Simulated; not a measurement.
Consider the following.

ReSiB:
```
ReSiB
1.0
    1.52708    -6.93149     0.00000
    1.52708     6.93149     0.00000
    0.00000     0.00000     3.12052
Si B Re
2 2 2
Direct
  0.70182   0.29818   0.25000
  0.29818   0.70182   0.75000
  0.47944   0.52056   0.75000
  0.52056   0.47944   0.25000
  0.11620   0.88380   0.75000
  0.88380   0.11620   0.25000
```

This is the r²SCAN-relaxed structure.

Task: All from r²SCAN in a plane-wave PAW code, unless another level is named. Predict the electronic character.

Result: metallic (no gap).

Task: And the formation energy from the elements (no fitted shifts)?

Result: 0.065 eV/atom.

Task: And the density of states at the Fermi level?

Result: 0.28 states/eV per atom (mean over ±0.08 eV).

Space group Cmcm. The start of the workflow was typed in or built on a structure type; neither database checked (COD, Materials Project) lists it. Whether it is the stable phase at ambient conditions was not checked. The r²SCAN relaxation kept the symmetry of its start; whether a distortion lowers the energy is not shown. No spin polarisation was allowed. The references are the lowest solids computed at this level, not always the standard phases. Scalar-relativistic: spin–orbit coupling is off unless named, which matters more the heavier the elements.

Potentials: the earlier of the program's two PAW sets. The files were generated under PBE; for other functionals the program regenerates the frozen cores, and for LDA and PBEsol the local potential too.
